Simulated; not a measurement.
# The Ba–Os system

Level of theory: DFT PBE, scalar-relativistic, plane waves, PAW. Settings: cutoff 420 eV, Γ-centred meshes spaced at most about 0.3 Å⁻¹, and about 0.25 Å⁻¹ or finer for metals (2π included), Gaussian smearing. No spin polarisation.

The zero of energy is the elements' standard structures at the same level; no fitted shifts are applied.

All energies are static (0 K, no zero-point motion). These runs have no spin–orbit coupling, which can matter for Os.

Database cells and invented structures were relaxed alike (other known phases may be missing); the table has the lowest at each composition. The lowest database cell of Ba (-0.001) lies slightly below the reference, and the hull starts from that value.

| phase | lowest structure | reached from | V (Å³/atom) | ΔE_f (eV/atom) | above hull (eV/atom) | gap on mesh (eV) |
| --- | --- | --- | --- | --- | --- | --- |
| Ba3Os | Fm-3m (No. 225) | anti-BiF3 (D0_3) type (Fm-3m) | 32.4 | 0.743 | 0.744 | 0.00 |
| Ba2Os | I4/mcm (No. 140) | Th2Ag type (I4/mcm) | 32.5 | 0.586 | 0.587 | 0.00 |
| BaOs | P-6m2 (No. 187) | close-packed layers stacked AB | 23.1 | 1.527 | 1.528 | 0.00 |
| BaOs2 | I4/mmm (No. 139) | MoSi2 (C11b) type (I4/mmm) | 24.2 | 0.768 | 0.768 | 0.00 |
| BaOs3 | Fm-3m (No. 225) | ordered superstructure of bcc | 18.2 | 1.623 | 1.623 | 0.00 |

No compound lies below the elements; the nearest is Ba2Os at 0.586 eV/atom.

Ba2Os in this cell would release 0.59 eV/atom by parting into 66.7 % Ba + 33.3 % Os (shares of atoms). Ba3Os in this cell would release 0.74 eV/atom by parting into 75.0 % Ba + 25.0 % Os (shares of atoms). BaOs2 in this cell would release 0.77 eV/atom by parting into 33.3 % Ba + 66.7 % Os (shares of atoms). Some candidate types were left out of the draw beforehand, so a known form may be missing.
